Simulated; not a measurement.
# HfMg2O4 and its competing phases

The calculation used DFT PBE, scalar-relativistic, plane waves, PAW. All cells share a 420 eV cutoff and Γ-centred k meshes spaced about 0.3 Å⁻¹ or finer (0.25 for metals, 2π included). No spin polarisation.

The zero of energy is the elements' standard structures at the same level (O₂ as a molecule); no fitted shifts are applied.

All energies are static (0 K, no zero-point motion). Spin–orbit coupling, which can matter for Hf, is left out.

The competitors are the elements and 6 reference phases of this chemical system (from databases or known types: Hf3Mg, HfMg, HfMg3, HfO2, MgO, MgO2), relaxed at the same level; other known phases may be missing.

The candidate was reached from: a cell proposed by chemical analogy.

```cif
data_structure
_symmetry_space_group_name_H-M 'P 1'
_symmetry_Int_Tables_number 1
_cell_length_a 6.1981
_cell_length_b 6.1981
_cell_length_c 6.1981
_cell_angle_alpha 121.024
_cell_angle_beta 118.763
_cell_angle_gamma 90.196
_cell_volume 168.56
loop_
_atom_site_label
_atom_site_type_symbol
_atom_site_fract_x
_atom_site_fract_y
_atom_site_fract_z
_atom_site_occupancy
Mg1 Mg 0.61450 0.86450 0.75000 1
Mg2 Mg 0.38550 0.13550 0.25000 1
Mg3 Mg 0.00000 0.50000 0.00000 1
Mg4 Mg 0.00000 0.00000 0.50000 1
Hf1 Hf 0.50000 0.50000 0.00000 1
Hf2 Hf 0.00000 0.50000 0.50000 1
O1 O 0.75296 0.73392 0.48096 1
O2 O 0.75296 0.27199 0.01904 1
O3 O 0.21937 0.73666 0.48272 1
O4 O 0.75394 0.73666 0.01728 1
O5 O 0.78063 0.26334 0.51728 1
O6 O 0.24606 0.26334 0.98272 1
O7 O 0.24704 0.72801 0.98096 1
O8 O 0.24704 0.26608 0.51904 1
```

Question: Into what would it decompose?

Answer: Its formation energy is -2.979 eV/atom. The lowest competing mixture at this composition is this:

```tsv
phase	space group	source	share of atoms	ΔE_f (eV/atom)
HfO2	P2_1/c (No. 14)	Materials Project	0.4286	-3.461
MgO	Fm-3m (No. 225)	Materials Project	0.5714	-2.685
```

The mixture lies at -3.018 eV/atom, and the candidate lies 39 meV/atom above it (38 meV/atom from unrounded values). Such a margin is small enough for a metastable phase. Phonons aren't part of this comparison.
